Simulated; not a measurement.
One input, then a changed one: LiInPt

First run: DFT, PBEsol, all-electron LAPW, scalar-relativistic.

Command: `dft run input.yaml --threads 1 --pin off --max-ram 3072MiB --backend cpu --events-out ev --progress --plain --runs-dir out` It took 72 s on 1 thread of Intel(R) Xeon(R) Platinum 8488C (Sapphire Rapids), with other jobs on the host, peak memory 0.7 GiB.

```yaml
crystal:
  lattice:
    - [4.4398348378, 0.0, 0.0]
    - [-2.2199174189, 3.8450097581, 0.0]
    - [0.0, 0.0, 2.920602]
  atoms:
    - { symbol: Li, position: [0.0166666667, 0.0333333333, 0.0] }
    - { symbol: In, position: [0.3333333333, 0.6666666667, 0.5] }
    - { symbol: Pt, position: [0.65, 0.3, 0.0] }
kpoints:
  mp_grid: { grid: [8, 8, 10] }
scf:
  occupations: { method: fermi_dirac, width: 0.05 }
hamiltonian:
  xc: pbesol
  pseudopotentials: { kind: all_electron, lapw: { basis_error: 0.001 } }
output:
  forces: true
  stress: true
  eigenvalues: true
  populations: true
```

The cell is Materials Project entry mp-1206734, used as a structure alone.

This run: one bond, the shortest of the undistorted cell, set to 2.820 Å.

It converges in 8 SCF iterations at a pressure of -4.19 GPa, largest force 0.779 eV/Å.

A second input differs as follows:

```diff
   occupations: { method: fermi_dirac, width: 0.05 }
+  max_iter: 75
 hamiltonian:
   populations: true
+total_charge: 6
```

**Question.** What is wrong with it, and what does the program do?

**Answer.** The change was made to test a charge that the system can't hold. The run converges in 16 SCF iterations at a pressure of 84.9 GPa, largest force 1.654 eV/Å. A charged periodic cell stands on a neutralising background, which shapes its energy and pressure. Compare each number with the sound run's before taking it for a property of the system. The log ends:
```
  k-point 0: bands = ["-292.3887", "-292.3417", "-292.3240", "-292.1192", "-292.1185", "-97.7456", "-87.1952", "-56.3071", "-56.2826", "-56.2622", "-56.2557", "-56.2454", "-56.1932", "-56.1598", "-56.1596", "-55.9829", "-55.9828", "-41.2285", "-40.9579", "-40.9538", "-24.1352", "2.6545", "3.2164", "3.2181", "3.2222", "3.3429", "8.2671", "9.2808", "10.0445", "10.0517", "10.8577", "10.8632", "19.3941", "19.7332", "20.0716", "23.2004"]
  k-point 1: bands = ["-292.3887", "-292.3417", "-292.3240", "-292.1192", "-292.1185", "-97.7454", "-87.1948", "-56.3096", "-56.2828", "-56.2621", "-56.2556", "-56.2453", "-56.1930", "-56.1598", "-56.1596", "-55.9829", "-55.9828", "-41.2393", "-40.9570", "-40.9529", "-24.1343", "2.7299", "3.1842", "3.2178", "3.2193", "3.3066", "8.5526", "9.3800", "10.0846", "10.0925", "10.7328", "10.7342", "19.5624", "19.9313", "20.3463", "23.3222"]
  k-point 2: bands = ["-292.3887", "-292.3417", "-292.3240", "-292.1192", "-292.1185", "-97.7451", "-87.1937", "-56.3159", "-56.2831", "-56.2620", "-56.2551", "-56.2452", "-56.1926", "-56.1598", "-56.1596", "-55.9829", "-55.9828", "-41.2676", "-40.9547", "-40.9505", "-24.1319", "2.9266", "3.0872", "3.2136", "3.2223", "3.2228", "9.3793", "9.6580", "10.1751", "10.1917", "10.4345", "10.4470", "19.7947", "20.6836", "21.0945", "22.5987"]
  k-point 125: bands = ["-292.3887", "-292.3417", "-292.3240", "-292.1192", "-292.1185", "-97.7441", "-87.1909", "-56.3327", "-56.2839", "-56.2616", "-56.2539", "-56.2450", "-56.1913", "-56.1598", "-56.1596", "-55.9829", "-55.9828", "-41.3411", "-40.9486", "-40.9448", "-24.1242", "2.8463", "2.9852", "3.2396", "3.2685", "3.4933", "9.3702", "9.4854", "10.3186", "10.5323", "11.0295", "16.0215", "16.3098", "18.4575", "19.0617", "22.6106"]
--- Löwdin populations: 3 sites ---
  site symbol       q [e]
     0     Li      2.0612
     1     In     46.5057
     2     Pt     75.3948
  spilling = 0.000308 (of n_electrons = 124.000000)
```
